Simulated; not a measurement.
BeSe:
```yaml
crystal:
  lattice:
    - [0.00000, 2.56430, 2.56430]
    - [2.56430, 0.00000, 2.56430]
    - [2.56430, 2.56430, 0.00000]
  atoms:
    - { symbol: Be, position: [0.00000, 0.00000, 0.00000] }
    - { symbol: Se, position: [0.75000, 0.75000, 0.75000] }
```

Relaxed with PBEsol. Special points in fractions of this cell's reciprocal vectors: Γ (0.000, 0.000, 0.000); X (0.500, 0.000, 0.500); U (0.625, 0.250, 0.625); K (0.375, 0.375, 0.750); L (0.500, 0.500, 0.500); W (0.500, 0.250, 0.750).

### Question
List the band energies nearest the valence-band maximum at these points for DFT-PBEsol with spin–orbit coupling with PAW potentials.

### Answer
In eV from the valence-band maximum; about four levels below and three above (degenerate sets whole), none deeper than 8.9 eV; points with the same levels are listed once.

```
k                    below                above
-  -----------------------  -------------------
Γ      0.00 0.00 0.00 0.00  4.14 4.14 4.83 4.83
X  -2.94 -2.94 -2.75 -2.75  2.32 2.32 3.98 3.98
U  -4.31 -4.20 -2.40 -2.40       3.48 3.50 6.60
L  -1.36 -1.36 -1.11 -1.11  4.15 4.15 5.77 5.77
W  -4.15 -3.95 -3.51 -3.50  5.88 5.88 6.95 6.96
```

Space group F-43m (zinc blende). Symmetry was held in the PBEsol relaxation.

Potentials: the earlier of the program's two PAW sets. The files were generated under PBE; for other functionals the program regenerates the frozen cores, and for LDA and PBEsol the local potential too.
